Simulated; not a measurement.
BeS in space group P6_422 (No. 181; Be on 3c, S on 3d), a = b = 3.423 Å, c = 7.746 Å, α = β = 90.00°, γ = 120.00°.

Relaxed with PBEsol.

Question: Give the optical modes at the zone centre with their infrared activity from DFPT, plane-wave PAW PBEsol.

Answer: Transverse frequencies, without the LO–TO term; a row sums one degenerate level.

```tsv
ω (cm⁻¹)	degeneracy	IR ((D/Å)²/amu)	activity	symmetry
194	2	1.00	IR	E1
196	1	0.00	IR-inactive	B2
208	1	0.00	IR-inactive	B1
314	1	0.00	IR-inactive	B1
328	2	0.00	IR-inactive	E2
408	2	10.57	IR	E1
493	1	35.13	IR	A2
518	2	60.25	IR	E1
537	1	0.00	IR-inactive	B2
633	2	0.00	IR-inactive	E2
```

Question: How high does the top mode go among those that the LO–TO term moves?

Answer: 633 cm⁻¹ for q along x, 633 cm⁻¹ for q along y, 608 cm⁻¹ for q along z.

The start of the workflow was typed in or built on a structure type; neither database checked (COD, Materials Project) lists it. COD files the formula under space group No. 216, so this cell is another polymorph or a model. Whether it is the stable phase at ambient conditions was not checked. The PBEsol relaxation kept the symmetry of its start; phonons on a q-mesh show no instability.

Potentials: the earlier of the program's two PAW sets. The files were generated under PBE; for other functionals the program regenerates the frozen cores, and for LDA and PBEsol the local potential too.
